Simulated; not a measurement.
Values for one crystal, relaxed and computed with PBEsol in a plane-wave PAW code; other levels are named.

| Item | Value |
|---|---|
| Volume per atom | 24.99 Å³ |
| Electronic character | metallic (no gap) |
| Bulk modulus (Birch–Murnaghan fit) | 28.0 GPa |
| Elastic constants (relaxed ions, GPa) | C11 = 68.9, C12 = 24.4, C13 = 3.9, C33 = 58.4, C44 = -13.7 |
| Pressure derivative B′ | 4.0 |
| Density of states at the Fermi level | 0.46 states/eV per atom (mean over ±0.08 eV) |
| Mechanical stability | unstable (C has a negative eigenvalue) |

Question: Which of these materials gives this?
A) Zr, bcc (W type)
B) Re, bcc (W type)
C) Ag, simple hexagonal
D) Mg, simple hexagonal

Answer: D, Mg, simple hexagonal

Space group P6/mmm (simple hexagonal). The workflow started from a Materials Project entry (that database holds measured and hypothetical structures alike); the Crystallography Open Database copy checked does not list it. It is not the phase usual at ambient conditions (space group No. 194). Symmetry was held in the PBEsol relaxation. As this level gives no gap, shear constants depend on the k-mesh and smearing (Fermi–Dirac, 0.1 eV here).

Potentials: the earlier of the program's two PAW sets. The files were generated under PBE; for other functionals the program regenerates the frozen cores, and for LDA and PBEsol the local potential too.
